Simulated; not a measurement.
CdS$_{2}$ in space group Pa-3 (No. 205; Cd on 4a, S on 8c) under volume change, DFT-PBEsol with PAW potentials, shape and atoms relaxed at each volume.

| V (Å³/atom) | E − E(relaxed) (meV/atom) | P (GPa) | gap on the k-mesh (eV) |
|---|---|---|---|
| 18.782 | 42.8 | 8.10 | 1.11 |
| 19.401 | 17.9 | 4.91 | 1.11 |
| 20.020 | 4.2 | 2.24 | 1.10 |
| 20.639 | 0.0 | 0.01 | 1.08 |
| 21.259 | 3.7 | -1.86 | 1.06 |
| 21.878 | 14.0 | -3.41 | 1.02 |
| 22.497 | 29.8 | -4.71 | 0.98 |

Question: What does a third-order Birch–Murnaghan fit give for V₀, B₀ and B′?

Answer: V₀ = 20.64 Å³/atom, B₀ = 67.8 GPa, B′ = 5.0.

The workflow started from a Materials Project entry (that database holds measured and hypothetical structures alike); the Crystallography Open Database copy checked does not list it. Its standing as an ambient phase is unchecked. The cell was relaxed with PBEsol under the symmetry of its start; its stability against distortions is not shown here. Scalar-relativistic: spin–orbit coupling is off unless named, which matters more the heavier the elements.

Potentials: the later of the program's two PAW sets.
